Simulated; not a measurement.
**Is this Zn2SnO stable against decomposition?**

Computed with an electronic-structure code, DFT PBE, scalar-relativistic, plane waves, PAW. All cells share a 420 eV cutoff and Γ-centred k meshes spaced at most about 0.3 Å⁻¹ (about 0.25 or finer for metals, 2π included). No spin polarisation.

Energies over the elements count from the elements' standard structures at the same level (O₂ as a molecule), with no fitted energy shifts. The references include grey tin.

All energies are static (0 K, no zero-point motion).

The competitors are the elements and 14 reference phases of this chemical system (from databases or known types, among them Sn2O, Sn3O, Sn3O4, SnO, SnO2, Zn2Sn, Zn2SnO4, Zn3Sn), relaxed at the same level; other known phases may be missing.

The candidate was reached from: random cell.

```xyz
4
Lattice="-2.6963 2.6963 2.3907 2.6963 -2.6963 2.3907 2.6963 2.6963 -2.3907" Properties=species:S:1:pos:R:3 pbc="T T T"
Zn    0.0000    2.6963    0.0000
Zn    2.6963    0.0000    0.0000
Sn    0.0000    0.0000    0.0000
O     0.0000    0.0000    2.3907
```

The lowest competing mixture at this composition:

```csv
phase,space group,source,share of atoms,ΔE_f (eV/atom)
Zn,-,element,0.2500,-0.0039
Sn,-,element,0.2500,0.000
ZnO,P6_3mc (No. 186),COD,0.5000,-1.424
```

The lowest database cell of Zn (-0.0039) lies slightly below the reference, hence the non-zero entry.

Question: What are the hull's energy here, the candidate's formation energy and its margin?

Answer: The hull lies at -0.713 eV/atom, the weighted sum of the last column. The candidate has -0.076 eV/atom, which is 0.64 eV/atom above it. The candidate matches no cell in the subsets of the Crystallography Open Database and the Materials Project at hand. A phase this far over the hull is unlikely to be made.
